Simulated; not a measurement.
Ge in space group Ia-3 (No. 206; Ge on 16c) at seven volumes, plane-wave PAW PBEsol, atoms relaxed at each in a fixed cubic cell. One row is withheld.

```csv
V (Å³/atom),P (GPa)
19.016,?
19.643,4.56
20.270,2.11
20.897,0.01
21.524,-1.82
22.150,-3.36
22.777,-4.65
```

Fit the shown pressures and predict the withheld one.

P = (3/2)B₀(x^(7/2) − x^(5/2))[1 + (3/4)(B′ − 4)(x − 1)] with x = (V₀/V)^(2/3). Least squares on the six rows gives V₀ = 20.895 Å³/atom, B₀ = 64.9 GPa, B′ = 4.22. At V = 19.016, x = 1.0648 and P = 7.46 GPa. The run itself gave 7.44 GPa.

The workflow started from a Materials Project entry (that database holds measured and hypothetical structures alike); the Crystallography Open Database copy checked does not list it. It is not the phase usual at ambient conditions (space group No. 227). Symmetry was held in the PBEsol relaxation; of distortions, only those at the zone centre were tested.

Potentials: the later of the program's two PAW sets.
